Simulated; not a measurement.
**Relaxing AcOs₃ in the TiAl3-type structure**

The computed numbers are results of PBEsol, scalar-relativistic (no spin polarisation) in a plane-wave PAW code at 600 eV, 10×10×10 k-mesh, Gaussian smearing of 0.05 eV; PAW files: the program's generated set soft_2.

The cell came from substitution into a structure type; no database entry of this phase was matched, which doesn't show that none exists.

The start:

```
CELL_PARAMETERS angstrom
-2.18084 2.18084 4.85770
2.18084 -2.18084 4.85770
2.18084 2.18084 -4.85770
ATOMIC_POSITIONS crystal
Ac 0.00000 0.00000 0.00000
Os 0.50000 0.50000 0.00000
Os 0.75000 0.25000 0.50000
Os 0.25000 0.75000 0.50000
```

The steps in volume:

```tsv
run	level	k-mesh	kind	V (Å³/atom)	P (GPa)	E − E(final) (meV/atom)	gap on the mesh (eV)
1	PBEsol	6×6×6	fixed cell	23.10	-25.7	–	metal
2	PBEsol	6×6×6	shape and atoms relaxed, volume fixed	23.10	-27.8	–	metal
3	PBEsol	6×6×6	shape and atoms relaxed, volume fixed	21.95	-25.5	–	metal
4	PBEsol	6×6×6	shape and atoms relaxed, volume fixed	20.85	-22.1	–	metal
5	PBEsol	6×6×6	shape and atoms relaxed, volume fixed	19.81	-17.3	–	metal
6	PBEsol	10×10×10	shape and atoms relaxed, volume fixed	19.81	-17.3	0.0	metal
```

At this volume the pressure is -17.3 GPa, so the search was stopped short, and this level's equilibrium lies at a smaller volume.

The final structure (symmetry read at 0.01 Å). It takes space group I4/mmm (No. 139, tetragonal). The conventional cell has a = 4.399 Å, b = 4.399 Å, c = 8.189 Å, α = 90.00°, β = 90.00°, γ = 90.00°. Ac (site symmetry 4/mmm) has 12 Os at 3.00 to 3.11 Å as nearest neighbours. Os (site symmetry 4/mmm) has 8 Os at 3.00 Å and 4 Ac at 3.11 Å as nearest neighbours. Os (site symmetry -4m2) is surrounded by 4 Ac at 3.00 Å and 8 Os at 3.00 to 3.11 Å. (Neighbours are counted to 15 % beyond the shortest distance.)

```json
{"atom": "Ac", "site": "2a", "symmetry": "4/mmm", "x": "0.0000", "y": "0.0000", "z": "0.0000"}
{"atom": "Os", "site": "2b", "symmetry": "4/mmm", "x": "0.5000", "y": "0.5000", "z": "0.0000"}
{"atom": "Os", "site": "4d", "symmetry": "-4m2", "x": "0.0000", "y": "0.5000", "z": "0.2500"}
```

- At the final geometry the gap, band path included, is zero (metallic).
- The runs in the table took roughly 6 core-minutes.

**Why it comes out so.**

The calculation's cell holds 69 valence electrons, an odd number. Without magnetic order each band takes two, so one stays part-filled and the crystal must be a metal. (Only strong correlation, outside this picture, could make a Mott insulator of it.)

Spin–orbit coupling, which matters for such heavy elements, is left out.
